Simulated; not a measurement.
Property card for two-dimensional Ru

Ru:
```yaml
crystal:
  lattice:
    - [3.91705, 0.00000, 0.00000]
    - [-1.95853, 3.39227, 0.00000]
    - [0.00000, 0.00000, 26.00000]
  atoms:
    - { symbol: Ru, position: [0.33333, 0.66667, 0.50000] }
    - { symbol: Ru, position: [0.66667, 0.33333, 0.50000] }
```
Free-standing layer in the xy plane with vacuum along z and no interaction between images.

Method: the unnamed program at the r²SCAN+D4 level (PAW). Lattice and atoms are relaxed at this level; other levels are named.

**Structure**

```yaml
In-plane lattice: a = 3.917 Å
distance_between_the_outermost_nuclei: 0.00 Å
```

**Electronic structure**

```yaml
electronic_character: metallic
work_function: 5.78 eV
Gap with spin–orbit coupling: none
```

Space group P6/mmm (flat honeycomb-type). The layer was typed in or built on a layer type; whether it exists free-standing was not checked. It is flat by the symmetry kept. The r²SCAN+D4 relaxation kept the symmetry of its start; whether a distortion lowers the energy is not shown. The workflow began spin-polarised and lost its moments. The pairwise dispersion correction was not fitted to metals. Scalar-relativistic: spin–orbit coupling is off unless named, which matters more the heavier the elements.

Potentials: the later of the program's two PAW sets.
